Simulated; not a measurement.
LiF:
```
LiF
1.0
    0.00000     1.95463     1.95463
    1.95463     0.00000     1.95463
    1.95463     1.95463     0.00000
Li F
1 1
Direct
  0.00000   0.00000   0.00000
  0.50000   0.50000   0.50000
```

x, y and z are the axes in which the lattice vectors are written.

Problem. Give the high-frequency dielectric tensor and the Born effective charge tensors of the independent atoms from DFPT, LDA (plane waves, PAW).

Solution. 
ε∞:
```
2.12  0.00  0.00
0.00  2.12  0.00
0.00  0.00  2.12
```
Z* of atom 1 (Li), rows: field, columns: displacement, in e:
```
1.04  0.00  0.00
0.00  1.04  0.00
0.00  0.00  1.04
```
Z* of atom 2 (F), rows: field, columns: displacement, in e:
```
-1.04   0.00   0.00
 0.00  -1.04   0.00
 0.00   0.00  -1.04
```

Space group Fm-3m (rock salt). The LDA relaxation kept the symmetry of its start; phonons on a q-mesh show no instability.

Potentials: the later of the program's two PAW sets.
